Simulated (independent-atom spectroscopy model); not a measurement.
## X-ray reflectivity of GaAs / Si

Calculated: specular X-ray reflectivity by Parratt recursion with Névot-Croce roughness and Henke factors; no beam divergence or background; θ is the grazing angle of incidence, not 2θ. Photon energy 10000 eV; layers from the top.

```
layer  density (g/cm³)  thickness (nm)  roughness of its top (nm)
 GaAs             5.25            30.1                       0.66
   Si             2.33       substrate                       0.68
```

```
θ (°)  log₁₀ R
 0.08    -0.01
 0.11    -0.01
 0.14    -0.01
 0.17    -0.02
  0.2    -0.03
 0.23    -0.07
 0.26    -0.67
 0.29    -0.86
 0.32    -1.34
 0.35    -1.84
 0.38    -1.51
 0.41    -2.05
 0.44    -2.48
 0.47    -2.04
  0.5    -2.31
 0.53    -3.13
 0.56    -2.61
 0.59    -2.55
 0.62    -3.10
 0.65    -3.38
 0.68    -2.92
 0.71    -3.07
 0.74    -3.79
 0.77    -3.56
  0.8    -3.29
 0.83    -3.57
 0.86    -4.29
 0.89    -3.79
 0.92    -3.66
 0.95    -4.06
 0.98    -4.60
 1.01    -4.07
 1.04    -4.04
 1.07    -4.53
  1.1    -4.84
 1.13    -4.37
 1.16    -4.42
 1.19    -5.00
 1.22    -5.08
 1.25    -4.68
 1.28    -4.80
 1.31    -5.44
 1.34    -5.33
 1.37    -5.01
  1.4    -5.20
 1.43    -5.87
 1.46    -5.60
 1.49    -5.35
 1.52    -5.60
 1.55    -6.26
 1.58    -5.89
 1.61    -5.70
 1.64    -6.01
 1.67    -6.63
  1.7    -6.19
 1.73    -6.07
 1.76    -6.43
 1.79    -6.97
 1.82    -6.52
 1.85    -6.45
```

The reflectivity stays below one half from 0.26° on. Away from its ends the grid shows 14 minima deeper than 0.02 in log₁₀ R, and log₁₀ R is -6.5 at 1.85°. Above the critical angle this step would barely resolve the fastest fringes.
